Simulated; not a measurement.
Data:

LiGaIr (space group P6_3/mmc)

```cif
data_Ga2Ir2Li2
_chemical_formula_sum 'Li2 Ga2 Ir2'
_space_group_name_H-M_alt 'P63/mmc'
_space_group_IT_number 194
_space_group_name_Hall '-P 6c 2c'
_cell_length_a 4.02842
_cell_length_b 4.02842
_cell_length_c 5.40011
_cell_angle_alpha 90.000
_cell_angle_beta 90.000
_cell_angle_gamma 120.000
loop_
_atom_site_label
_atom_site_type_symbol
_atom_site_symmetry_multiplicity
_atom_site_Wyckoff_symbol
_atom_site_fract_x
_atom_site_fract_y
_atom_site_fract_z
_atom_site_occupancy
Li1 Li 2 d 0.66667 0.33333 0.25000 1
Ga1 Ga 2 c 0.33333 0.66667 0.25000 1
Ir1 Ir 2 a 0.00000 0.00000 0.00000 1
```

Equation-of-state scan: isotropic scaling of the cell above, V₀ being its volume. Symmetry pins the atoms to their sites.

Level of theory: PBEsol (plane waves to 420 eV, PAW, scalar-relativistic). k mesh 13×13×9 (Γ-centred), Fermi-Dirac smearing 0.05 eV. Energies are smeared free energies. Stress and pressure are positive under compression. With the shape held, the modulus is that of even scaling; a crystal free to change shape is softer. LiGaIr is run without spin polarisation. LiGaIr was relaxed with its symmetry unable to fall. Spin-orbit coupling is left out, though Ir is heavy. This structure of LiGaIr comes from the Materials Project and wasn't matched to a measured cell, so whether it has been observed is unchecked. ΔE is measured from the relaxed starting cell.

The scan covers V/V₀ from 0.940 to 1.060 in 11 points.

Q: What pressure does the cell carry at V/V₀ = 0.940?

A: 11.4 GPa.

Q: What is ΔE at V/V₀ = 1.060?

A: 20 meV/atom.

(Under strain, the slope of the energy per volume gives the stress and its curvature an elastic modulus.)
